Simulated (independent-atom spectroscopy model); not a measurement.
Simulated ion backscattering from a thin film (Rutherford cross sections with L'Ecuyer screening, mean atomic weights, no energy loss or resonances); ideal resolution, and atoms about as light as the ion give no peak. Conditions: 2 MeV ⁴He ions, scattering angle 165°.

**Question.** Every element of the compound shows at least one peak. Which elements are present, and in what ratio?

```csv
energy (keV),relative intensity
1501,16.9
1642,100.0
1663,37.3
```

In this model the signal per atom, relative to the largest, is 0.455 for the peak at 1501, 0.895 for the peak at 1642, 1.00 for the peak at 1663.

**Answer.** RbMnBr₃. Assignments: 1501 Mn, 1642 Br, 1663 Rb. Intensity over signal per atom gives Mn 16.9/0.455 ≈ 37, Br 100.0/0.895 ≈ 110, Rb 37.3/1.00 ≈ 37, in the ratio 1 : 3 : 1.
